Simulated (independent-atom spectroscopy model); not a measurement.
## Electron backscattering and penetration of Nd₃CuGeSe₇

Material: Nd₃CuGeSe₇, density 6.164 g/cm³ (from a DFT-relaxed cell). Monte Carlo simulation with 6000 electron tracks, free-atom Dirac elastic cross sections and the Joy-Luo stopping power; no straggling, secondaries or channelling.

Input settings:

```yaml
task: "sem"
elements: ["Nd", "Cu", "Ge", "Se"]
counts: [3, 1, 1, 7]
density: 6.164   # g/cm^3
beam_energy: [2, 10, 30]   # keV
tilt: 0   # deg
```

Beam tilt 0° from the normal.

| beam (keV) | backscatter coefficient | mean exit energy / beam energy | depth holding 99 % of tracks (nm) | median deposition depth (nm) | radius holding 90 % of exits (nm) |
| --- | --- | --- | --- | --- | --- |
| 2 | 0.36 | 0.70 | 49 | 14 | 22 |
| 10 | 0.36 | 0.72 | 500 | 150 | 270 |
| 30 | 0.38 | 0.73 | 3000 | 900 | 1700 |

Run: 1.6 s of CPU time on 1 thread of Intel(R) Xeon(R) Processor @ 2.60GHz (shared host), peak memory 0.87 GiB.
